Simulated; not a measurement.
A starting guess for Li₂S:

```xyz
3
Lattice="0.0000 2.8615 2.8615 2.8615 0.0000 2.8615 2.8615 2.8615 0.0000" Properties=species:S:1:pos:R:3 pbc="T T T"
Li     1.4307     1.4307     1.4307
Li     4.2923     4.2923     4.2923
S      0.0000     0.0000     0.0000
```

Q: What pressure does PBEsol in a plane-wave PAW code find here?

A: -1.4 GPa.

Q: Cell and atoms are relaxed under the start's symmetry. What changes?

A: The volume shrinks by 3.6 % and the energy changes by -2 meV/atom; space group Fm-3m. Structure at the end of this first relaxation, on a coarse k-mesh:
```xyz
3
Lattice="0.0000 2.8268 2.8268 2.8268 0.0000 2.8268 2.8268 2.8268 0.0000" Properties=species:S:1:pos:R:3 pbc="T T T"
Li     1.4134     1.4134     1.4134
Li     4.2403     4.2403     4.2403
S      0.0000     0.0000     0.0000
```

The cell was relaxed with PBEsol under the symmetry of its start.

Potentials: the later of the program's two PAW sets.
